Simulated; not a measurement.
Relaxed candidate structures of Be:

A. R-3m, hexagonal axes (No. 166), hR6; a = b = 2.244 Å, c = 32.512 Å, α = β = 90.00°, γ = 120.00°; Be 6c (0.000, 0.000, 0.416); Be 6c (0.000, 0.000, 0.139); Be 6c (0.000, 0.000, 0.306)

B. Pm-3m (No. 221), cP1, simple cubic type; a = b = c = 2.1720 Å, α = β = γ = 90.00°; Be 1a (0.000, 0.000, 0.000)

C. Im-3m (No. 229), cI2, bcc (W type); a = 2.5002 Å, b = 2.5002 Å, c = 2.5002 Å, α = 90.00°, β = 90.00°, γ = 90.00°; Be 2a (0.000, 0.000, 0.000)

D. P6₃/mmc (No. 194), hP2, hcp (Mg type); a = b = 2.2611 Å, c = 3.5680 Å, α = β = 90.00°, γ = 120.00°; Be 2c (0.333, 0.667, 0.250)

E. P6/mmm (No. 191), hP1, AFLOW prototype A_hP1_191_a (A_f, as in Sn); a = b = 2.146 Å, c = 2.446 Å, α = β = 90.00°, γ = 120.00°; Be 1b (0.000, 0.000, 0.500)

F. Pa-3 (No. 205), cP8; a = 4.030 Å, b = 4.030 Å, c = 4.030 Å, α = 90.00°, β = 90.00°, γ = 90.00°; Be 8c (0.146, 0.146, 0.146)

Task: Order them by energy per atom (lowest first) at the level r2SCAN (plane waves to 500 eV, PAW, scalar-relativistic).

Result: D (reference, the lowest among the structures calculated here), A (+0.05 eV/atom), C (+0.10 eV/atom), F (+0.14 eV/atom), E (+0.55 eV/atom), B (+1.06 eV/atom)

Probably no minimum, since a slightly shaken restart fell lower: Pm-3m, cP1, simple cubic type (by 0.97 eV/atom, to Fm-3m); Im-3m, cI2, bcc (W type) (by 0.10 eV/atom, to P6₃/mmc). 1 run with a doubtful electronic state, a coarser numerical grid, an end not at rest or a source that can't be used is left out. Each run could gain symmetry but not lose that of its start, so entries can be saddle points. From databases, or of a type measured for this composition: P6₃/mmc, hP2, hcp (Mg type); the others are generated cells (placed on structure types, drawn at random, substituted or restacked) that were not matched to a known phase here. Static energies at zero pressure. No spin polarisation in the result.
